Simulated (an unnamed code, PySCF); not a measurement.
Q: Find candidates with dipole moment 1 to 1.5 D (r2SCAN/def2-TZVPD, PySCF); atomisation energy De 120 to 170 kcal/mol (CCSD(T)/CBS(def2-TZVPPD,def2-QZVPPD), the unnamed code).

A: This is not unique; one that fits is 

```csv
substance,dipole moment,atomisation energy De,conditions
"BeF (SMILES [Be][F], multiplicity 2)",1.23 D,135.7 kcal/mol,"gas phase, geometry r2SCAN-D4/def2-TZVPD; geometry B3LYP-D3(BJ)/def2-TZVP (unnamed code). Frozen core, no spin-orbit coupling"
```

Stability and synthesis are not judged here.
